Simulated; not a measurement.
A starting guess for WC:

```xyz
4
Lattice="-1.4078 1.4078 4.7660 1.4078 -1.4078 4.7660 1.4078 1.4078 -4.7660" Properties=species:S:1:pos:R:3 pbc="T T T"
W      0.0000     0.0000     4.7660
W      1.4078     0.0000     2.3830
C      0.0000     0.0000     8.7313
C      0.0000     1.4078     1.5823
```

Q: What pressure and largest force component does plane-wave PAW PBE find here?

A: 52.3 GPa and 0.48 eV/Å.

Q: Cell and atoms are relaxed under the start's symmetry. What changes?

A: The volume grows by 11.4 % and the energy changes by -176 meV/atom; space group I4_1md. Structure at the end of this first relaxation, on a 12×12×12 k-mesh:
```xyz
4
Lattice="-1.4416 1.4416 5.0619 1.4416 -1.4416 5.0619 1.4416 1.4416 -5.0619" Properties=species:S:1:pos:R:3 pbc="T T T"
W      0.0000     0.0000     5.0549
W      1.4416     0.0000     2.5240
C      0.0000     0.0000     9.2804
C      0.0000     1.4416     1.6875
```

A made-up cell: these elements were put on the sites of a structure type; neither database checked (COD, Materials Project) lists it. It is not the phase usual at ambient conditions (space group No. 187). The PBE relaxation kept the symmetry of its start; whether a distortion lowers the energy is not shown. No spin polarisation was allowed. Scalar-relativistic: spin–orbit coupling is off unless named, which matters more the heavier the elements.

Potentials: the later of the program's two PAW sets.
